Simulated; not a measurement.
## YRh5: course of a relaxation

The calculation used DFT PBEsol, scalar-relativistic, plane waves, PAW. Run with 420 eV cutoff, 12×12×8 k-mesh, Gaussian smearing of 0.10 eV, no spin polarisation.

What was changed: biaxial strain in the a-b plane, c and atoms relaxed: +2.0 %.

Command:

```bash
dft run input.yaml --threads 1 --pin off --max-ram 2560MiB --backend cpu --events-out ev --progress --plain --runs-dir out
```

Input:

```yaml
crystal:
  lattice:
    - [5.2546471594, 0.0, 0.0]
    - [-2.6273235797, 4.550657928, 0.0]
    - [0.0, 0.0, 4.2158078477]
  atoms:
    - { symbol: "Y", position: [0.0, 0.0, 0.0] }
    - { symbol: Rh, position: [0.3333333333, 0.6666666667, 0.0] }
    - { symbol: Rh, position: [0.6666666667, 0.3333333333, 0.0] }
    - { symbol: Rh, position: [0.5, 0.0, 0.5] }
    - { symbol: Rh, position: [0.5, 0.5, 0.5] }
    - { symbol: Rh, position: [0.0, 0.5, 0.5] }
basis:
  ecutwfc: 420
kpoints:
  mp_grid: { grid: [12, 12, 8] }
hamiltonian:
  xc: pbesol
scf:
  occupations: { method: gaussian, width: 0.1 }
output:
  forces: true
  stress: true
  eigenvalues: true
relax:
  adjacent_minimum: "off"
  f_tol: 0.008
  max_steps: 40
  cell: { stress_tol: 0.015, fix: [a, b, gamma] }
```

F is the free energy. Steps run on the plane waves of an earlier cell, but the last one, and at times one on the way, on a freshly chosen basis, so a repeated geometry can differ a little in energy. The held parts of the cell keep their stress, so P needn't end at zero.

Steps:

```json
{"step": "1", "F − F(1) (eV)": "0.0000", "largest force component (eV/Å)": "0.000", "V (Å³/atom)": "16.801", "P (GPa)": "-4.58"}
{"step": "2", "F − F(1) (eV)": "-0.0001", "largest force component (eV/Å)": "0.000", "V (Å³/atom)": "16.785", "P (GPa)": "-4.37"}
{"step": "3", "F − F(1) (eV)": "-0.0001", "largest force component (eV/Å)": "0.000", "V (Å³/atom)": "16.791", "P (GPa)": "-4.44"}
{"step": "4", "F − F(1) (eV)": "-0.0001", "largest force component (eV/Å)": "0.000", "V (Å³/atom)": "16.791", "P (GPa)": "-4.44"}
```

Relaxed structure:

```
CELL_PARAMETERS angstrom
5.25465 0.00000 0.00000
-2.62732 4.55066 0.00000
0.00000 0.00000 4.21307
ATOMIC_POSITIONS crystal
Y 0.00000 0.00000 0.00000
Rh 0.33333 0.66667 0.00000
Rh 0.66667 0.33333 0.00000
Rh 0.50000 0.00000 0.50000
Rh 0.50000 0.50000 0.50000
Rh 0.00000 0.50000 0.50000
```

It takes space group P6/mmm (No. 191, hexagonal). Conventional cell: a = 5.255 Å, b = 5.255 Å, c = 4.213 Å, α = 90.00°, β = 90.00°, γ = 120.00°. Y (site symmetry 6/mmm) is surrounded by 18 Rh at 3.03 to 3.37 Å. Rh (site symmetry -6m2) is surrounded by 6 Rh at 2.60 Å. Rh (site symmetry mmm) has 8 Rh at 2.60 to 2.63 Å as nearest neighbours.

The run converged. Time: 2 min on 1 thread of Arm Neoverse V1, on a shared host, peak memory 0.64 GiB.